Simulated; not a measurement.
A generator proposed this cell of Ta3Ru2.

```yaml
crystal:
  lattice:
    - [4.27156, 0.00000, 0.00000]
    - [-2.13578, 3.69928, 0.00000]
    - [0.00000, 0.00000, 5.59979]
  atoms:
    - { symbol: Ta, position: [0.33333, 0.66667, 0.50000] }
    - { symbol: Ta, position: [0.66667, 0.33333, 0.50000] }
    - { symbol: Ta, position: [0.00000, 0.00000, 0.00000] }
    - { symbol: Ru, position: [0.33333, 0.66667, 0.00000] }
    - { symbol: Ru, position: [0.66667, 0.33333, 0.00000] }
```

Level of theory: DFT PBE, scalar-relativistic, plane waves, PAW. Plane waves to 420 eV, a k mesh through Γ of 6×6×4 on the computed 5-atom cell and Gaussian smearing (0.10 eV); no spin polarisation.

The zero of energy is the elements' standard structures at the same level; no fitted shifts are applied.

Question: How far from equilibrium is it?

Answer: The pressure is 27.7 GPa (the mean over three directions, positive in compression), the largest force is 0.00 eV/Å (symmetry fixes the atoms), and the energy is +1.38 eV/atom against the elements. The shortest distance is 2.47 Å.

Question: Is it a good guess?

Answer: A rough one: relaxing gains about 0.73 eV/atom (the start's value is from the coarse mesh, so the gain is rough) in 11 ionic steps and ends at +0.65 eV/atom on the finer mesh. The symmetry stays P6/mmm (No. 191). The volume per atom grows by 7.2 %, from 17.7 to 19.0 Å³. The shortest distance goes from 2.47 Å (Ta–Ru, Ru–Ru and Ta–Ta) to 2.46 Å (Ta–Ru). The ratio c/a of the conventional cell changes by a factor of 0.80. Conventional cell: a = 4.718 Å, c = 4.919 Å. Around Ta on a site of symmetry -6m2 lie 2 Ru at 2.46 Å, 3 Ta at 2.72 Å, 6 Ru at 3.67 Å and 6 Ta at 3.67 Å; Ta on a site of symmetry 6/mmm is surrounded by 6 Ru at 2.72 Å and 12 Ta at 3.67 Å; Ru is surrounded by 2 Ta at 2.46 Å, 3 Ta at 2.72 Å and 3 Ru at 2.72 Å.

The last run used a 12×12×8 mesh (in the run's order of axes) for its 5-atom cell and Gaussian smearing of 0.10 eV. Spin–orbit coupling, which can matter for Ta, is left out. The relaxation can't lower the symmetry of the start, and the grade says only how near the guess is to its own end. Symmetry constrained the relaxation, so the result can be a saddle point. Another cell of Ta3Ru2 relaxed alike, in P4/mmm (a Materials Project cell), lies 0.93 eV/atom lower, so this cell isn't the stable form at this level.

Wall times, where recorded: PBE single point (2 runs, 5 atoms), 3.9 to 17 s each; PBE cell relaxation (3 runs, 5 to 10 atoms), 30 s to 6.7 min each. They ran on one thread of Arm Neoverse V2. Launch command: `dft run input.yaml --threads 1 --pin off --max-ram 2560MiB --backend cpu --events-out ev --progress --plain --runs-dir out`. Each time covers all that its run computed. The hosts were shared with other jobs. The program was a development build.
